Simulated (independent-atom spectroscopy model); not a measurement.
# NaNb₆Se₈: ion backscattering

Material: NaNb₆Se₈, density 6.469 g/cm³ (from a DFT-relaxed cell). Calculated for a thin film: kinematic factor at the mean atomic weight, Rutherford cross section in the laboratory frame with L'Ecuyer screening, area = atoms × cross section. Energy loss, isotope splitting and nuclear resonances are left out, resolution is ideal, and atoms about as light as the ion give no peak.

Conditions: 2 MeV ⁴He ions, scattering angle 165°.

```
energy (keV)  assignment  relative intensity  kinematic factor  cross section (b/sr)
        1001          Na                 1.1            0.5007                 0.153
        1638          Se                91.7            0.8192                  1.53
        1688          Nb               100.0            0.8441                  2.23
```

Question: How do the shares of the listed intensity compare with the atomic fractions?

Answer: Nb: 51.9 % of the intensity, 40.0 % of the atoms; Se: 47.6 % of the intensity, 53.3 % of the atoms; Na: 0.6 % of the intensity, 6.7 % of the atoms. The Rutherford cross section grows roughly as Z².
